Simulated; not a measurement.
Consider the following.

SiO2:
Space group P4₂/mnm (No. 136); a = b = 4.1852 Å, c = 2.6688 Å, α = β = γ = 90.00°

```csv
atom,site,symmetry,x,y,z
Si,2a,m.mm,0.0000,0.0000,0.0000
O,4f,m.2m,0.3061,0.3061,0.0000
```

This is the r²SCAN-relaxed structure.

Problem. All from the unnamed program at the r²SCAN level (PAW), unless another level is named. Give the Born charges (a third of the trace).

Solution. Si +3.92, O -1.96 e.

Problem. And the static dielectric constant ε0 (ions relaxed, cell fixed)?

Solution. 11.4 (xx = yy), 8.83 (zz).

Problem. And the electronic dielectric constant ε∞ (DFPT)?

Solution. 3.20 (xx = yy), 3.37 (zz).

Problem. And the Bader charges?

Solution. Si +3.35, O -1.67 e.

Space group P4_2/mnm (rutile). This is a known high-pressure phase of the composition, computed here at zero pressure and temperature. The cell was relaxed with r²SCAN under the symmetry of its start; of distortions, only those at the zone centre were tested.

Potentials: the later of the program's two PAW sets.
